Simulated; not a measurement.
A geometry of FeNi away from equilibrium: step 12 of the relaxation of a generated cell, FeNi placed in the AFLOW prototype AB_hP8_194_ad_f (B_i, as in TiAs). The numbers are results of PBEsol (plane waves to 420 eV, PAW, scalar-relativistic), not measurements. Γ-centred k-mesh 12×12×3 on the run's cell (coarser than for final values), Fermi–Dirac smearing 0.05 eV.

```xyz
8
Lattice="2.7084 0.0000 0.0000 -1.3542 2.3455 0.0000 0.0000 0.0000 13.6547" Properties=species:S:1:pos:R:3:forces:R:3 pbc="T T T" free_energy=-41012.677 pressure_GPa=14.2
Fe     0.0000     1.5637     1.7074    0.0000    0.0000    0.0408
Fe     1.3542     0.7818     8.5347    0.0000    0.0000    0.0408
Fe     1.3542     0.7818    11.9473    0.0000    0.0000   -0.0408
Fe     0.0000     1.5637     5.1199    0.0000    0.0000   -0.0408
Ni     0.0000     0.0000     0.0000    0.0000    0.0000    0.0000
Ni     0.0000     0.0000     6.8273    0.0000    0.0000    0.0000
Ni     0.0000     1.5637    10.2410    0.0000    0.0000    0.0000
Ni     1.3542     0.7818     3.4137    0.0000    0.0000    0.0000
```

Positions in Å, forces in eV/Å, free energy of the cell in eV (comparable only within this code, potentials and settings). Largest force: 0.04 eV/Å, on Fe1, Fe2, Fe3, Fe4 (atoms numbered as listed); the geometry lies 0.31 eV/atom above the end of its relaxation.

Spin-polarised start, with parallel moments on Fe, Ni.

Spin state reached: ferromagnetic (net 1.56 μB/atom), from parallel starting moments; other spin orders were not run from this start.

The run could not lose the symmetry of its start; a randomly shaken copy of 8 atoms returns to this structure.

The end of the path is a generated cell of FeNi: the first start was made by placing the elements on the sites of a structure type, and the end was not matched to a known phase here, so it may be hypothetical.
